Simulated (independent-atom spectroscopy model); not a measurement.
**Simulated characterisation of Cs₂CuBr₄**

Density 4.053 g/cm³ (from a DFT-relaxed cell); formula mass 649 g/mol; mass fractions Cs 41.0 %, Cu 9.8 %, Br 49.3 %.

**Electron mean free paths.** Calculated: TPP-2M for λ, Dirac partial waves of free atoms for elastic scattering, and the effective attenuation length L = λ(1 − 0.738 ω), ω being the single-scattering albedo. The TPP-2M gap parameter is set to 0, which shortens the paths if the solid is an insulator. Both formulas are extrapolated above 2 keV.

TPP-2M valence count per formula unit: 41; free-electron plasmon energy 14.6 eV.

```tsv
energy (eV)	inelastic λ (nm)	elastic (nm)	transport (nm)	albedo	attenuation length (nm)
200	0.769	0.796	2.23	0.256	0.624
624	1.66	1.30	5.07	0.246	1.35
700	1.80	1.37	5.69	0.241	1.48
1000	2.36	1.65	8.49	0.218	1.98
1200	2.72	1.82	10.6	0.204	2.31
1560	3.35	2.10	14.7	0.185	2.89
8000	12.9	5.60	153	0.078	12.1
10000	15.6	6.47	214	0.068	14.8
```

**Photoelectron survey.** Simulated without chemical shifts from Dirac-Slater cross sections, dipole angular factors and TPP-2M paths; analyser transmission is flat. The TPP-2M gap parameter is set to 0, which shortens the paths if the solid is an insulator. Listed are full shells bound by more than 14 eV, with kinetic energy above 150 eV and area above 1 % of the strongest (a doublet is listed only if both partners pass the cuts on binding and kinetic energy, and then whole if its stronger partner passes 1 %); Auger lines and the 2s levels of N, O and F are left out, and shallow levels are bands in real solids.

Conditions: photon energy 1253.6 eV, 45° between source and analyser.

Peaks as binding energy (eV) (assignment, relative intensity): 22.7 (Cs 5s, 1.1), 27.0 (Br 4s, 2.2), 69.0 (Br 3d5/2, 28.6), 70.0 (Br 3d3/2, 19.5), 75.1 (Cu 3p3/2, 5.6), 77.3 (Cu 3p1/2, 2.9), 77.5 (Cs 4d5/2, 22.2), 79.8 (Cs 4d3/2, 15.3), 122.5 (Cu 3s, 2.7), 161.3 (Cs 4p3/2, 14.7), 172.4 (Cs 4p1/2, 7.0), 182.0 (Br 3p3/2, 40.3), 189.0 (Br 3p1/2, 20.7), 232.3 (Cs 4s, 5.5), 257.0 (Br 3s, 15.8), 726.6 (Cs 3d5/2, 100.0), 740.5 (Cs 3d3/2, 67.8), 932.7 (Cu 2p3/2, 23.7), 952.3 (Cu 2p1/2, 11.7), 1003.0 (Cs 3p3/2, 24.2), 1071.0 (Cs 3p1/2, 9.1), 1096.7 (Cu 2s, 3.9).

**Electron-excited X-ray lines.** Line intensities are computed for a thin foil, without absorption or detector efficiency. Only a fixed set of main lines is modelled (Kα, Kβ; from Sc Lℓ, Lη, Lα, Lβ1-4,6,15, Lγ1-3; from Gd Mα and Mβ, which are rough), and Siegbahn partners within 80 eV are merged at their weighted mean. Lines under 0.5 % are left out.

Conditions: 100 keV beam, spectrum up to 10 keV.

| energy (keV) | assignment | relative intensity |
| --- | --- | --- |
| 0.811 | Cu Lℓ | 1.5 |
| 0.929 | Cu Lα1,2 | 24.5 |
| 0.949 | Cu Lβ1 | 6.3 |
| 1.022 | Cu Lβ3,4 | 1.2 |
| 1.293 | Br Lℓ | 4.3 |
| 1.339 | Br Lη | 1.6 |
| 1.481 | Br Lα1,2 | 100.0 |
| 1.523 | Br Lβ6 | 0.50 |
| 1.526 | Br Lβ1 | 42.9 |
| 1.598 | Br Lβ3,4 | 5.8 |
| 3.795 | Cs Lℓ | 1.6 |
| 4.142 | Cs Lη | 0.52 |
| 4.285 | Cs Lα1,2 | 41.7 |
| 4.620 | Cs Lβ1 | 18.5 |
| 4.690 | Cs Lβ3,4 | 7.3 |
| 4.935 | Cs Lβ2,15 | 6.4 |
| 5.281 | Cs Lγ1 | 2.9 |
| 5.549 | Cs Lγ2,3 | 1.6 |
| 8.041 | Cu Kα1,2 | 20.3 |
| 8.905 | Cu Kβ1,3 | 2.7 |
